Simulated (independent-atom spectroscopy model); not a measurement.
Calculated for a thin film: kinematic factor at the mean atomic weight, Rutherford cross section in the laboratory frame with L'Ecuyer screening, area = atoms × cross section. Energy loss, isotope splitting and nuclear resonances are left out, resolution is ideal, and atoms about as light as the ion give no peak. Conditions: 2 MeV ⁷Li ions, scattering angle 120°.

Problem. Which composition gives this spectrum?

```tsv
energy (keV)	relative intensity
1360	4.6
1531	33.9
1808	100.0
```

In this model the signal per atom, relative to the largest, is 0.0911 for the peak at 1360, 0.170 for the peak at 1531, 1.00 for the peak at 1808.

A. Mn₂Bi₃Se₆
B. Mn₂BiSe₈
C. MnBi₂Se₄
D. Mn₂BiSe₃

Solution. C. Assignments: 1360 Mn, 1531 Se, 1808 Bi. Intensity over signal per atom gives Mn 4.6/0.0911 ≈ 50, Se 33.9/0.170 ≈ 200, Bi 100.0/1.00 ≈ 100, in the ratio 1 : 4 : 2.
